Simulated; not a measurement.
## FeBiO₃: computed property card

FeBiO3:
```xyz
10
Lattice="-2.9696 3.6625 3.2441 2.9696 -3.6625 3.2441 2.9696 3.6625 -3.2441" Properties=species:S:1:pos:R:3 pbc="T T T"
Bi     0.0000     5.4938     0.8598
Fe     2.9696     0.0000     0.3637
O      2.9696     1.8313    -0.2040
O      1.3987     3.6625     1.4251
O      1.5710     0.0000     4.6693
Bi     0.0000     1.8313     0.8598
Fe     0.0000     0.0000     3.6079
O      0.0000     1.8313     3.0401
O      1.3987     0.0000     1.4251
O      4.5406     0.0000     1.4251
```
The run is spin-polarised; directions of the spins, atom by atom: 0 ↑ 0 0 0 0 ↓ 0 0 0.

Space group Amm2 (No. 38); conventional cell a = 3.6625 Å, b = 5.9393 Å, c = 6.4883 Å, α = β = γ = 90.00°.

Method: PBE (plane waves, PAW). Geometry: relaxed at this level of theory. Other levels are named where they apply.

### Cell and energy

```
Item                                                           Value
-----------------------------------------------------  -------------
Volume per atom                                             14.11 Å³
Density                                                   7.36 g/cm³
Formation energy from the elements (no fitted shifts)  -1.18 eV/atom
```

### Electronic structure

```
Property                                                                                                                                       Result
----------------------------------------  -----------------------------------------------------------------------------------------------------------
Band gap                                                                                                                           0.97 eV (indirect)
Valence-band maximum                      on the Σ0–Γ line, 74 % of the way from Σ0 (k = -0.109, 0.109, 0.109 in fractions of the reciprocal vectors)
Conduction-band minimum                                  at S (k = 0.000, 0.500, 0.500 in fractions of the reciprocal vectors) (2 equivalent valleys)
Smallest direct gap on the standard path                                                                                                      1.07 eV
Electron effective mass                                                                                           2.6, 3.4, 8.8 mₑ (principal values)
Hole effective mass                                                                                              0.70, 3.2, 5.3 mₑ (principal values)
```

### Magnetism

```
Property                    Value
--------------  -----------------
Magnetic order  antiferromagnetic
Net moment       0.00 μB per atom
```

The start of the workflow was typed in or built on a structure type; neither database checked (COD, Materials Project) lists it. It is not the phase usual at ambient conditions (space group No. 161). The PBE relaxation kept the symmetry of its start, as lowered by the spin order; its stability against distortions is not shown here. Magnetic state: antiferromagnetic, chosen from 5 collinear starts compared on coarse meshes (ties went to the first, and starts can fall back to one state), not a proven ground state. No Hubbard U is applied. Point labels and valley counts follow the cell and symmetry of the run, lower than the named group. The references are the lowest solids computed at this level, not always the standard phases (solids in place of the gases). Spin–orbit coupling is left out wherever it is not named.

Potentials: the earlier of the program's two PAW sets.
